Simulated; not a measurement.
A scan (energy against volume; even scaling of the relaxed cell, symmetry kept) gave these values. Calculation: r2SCAN (plane waves to 500 eV, PAW, scalar-relativistic).

The bulk modulus B₀ (third-order Birch-Murnaghan fit) is 75.8 GPa and the pressure derivative B₀′ (fit) is 4.2. The equilibrium volume of the fit comes out as 22.88 Å³/atom.

Of these crystals, all scanned alike, which one is it?
A) BeS (zinc blende)
B) Li (bcc, W type)
C) AlAs (zinc blende)
D) HgTe (zinc blende)

C, AlAs (zinc blende). The others have, for the bulk modulus: BeS 97.5 GPa, Li 13.1 GPa, HgTe 40.1 GPa

All were relaxed with their symmetry unable to fall. At this level the bands of HgTe touch or barely overlap. Spin-orbit coupling is left out.

(A scan under strain: stresses follow from slopes of the energy per volume, elastic moduli from its curvatures.)
